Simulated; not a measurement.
Consider the following.

GeSe$_{2}$:
```cif
data_Ge4Se8
_chemical_formula_sum 'Ge4 Se8'
_space_group_name_H-M_alt 'I-42d'
_space_group_IT_number 122
_space_group_name_Hall 'I -4 2bw'
_cell_length_a 5.79060
_cell_length_b 5.79060
_cell_length_c 9.60189
_cell_angle_alpha 90.000
_cell_angle_beta 90.000
_cell_angle_gamma 90.000
loop_
_atom_site_label
_atom_site_type_symbol
_atom_site_symmetry_multiplicity
_atom_site_Wyckoff_symbol
_atom_site_fract_x
_atom_site_fract_y
_atom_site_fract_z
_atom_site_occupancy
Ge1 Ge 4 a 0.00000 0.00000 0.00000 1
Se1 Se 8 d 0.25000 0.24938 0.37500 1
```
(The calculation used a cell of 6 atoms; values per cell refer to that cell.)

This is the PBEsol-relaxed structure.

**Question.** All from the unnamed program at the PBEsol level (PAW), unless another level is named. Give the Bader charges.

**Answer.** Ge +0.90, Se -0.45 e.

The first step of the workflow began from a Materials Project structure, measured or hypothetical; the Crystallography Open Database copy checked does not list it. Its standing as an ambient phase is unchecked. Symmetry was held in the PBEsol relaxation; its stability against distortions is not shown here.

Potentials: the later of the program's two PAW sets.
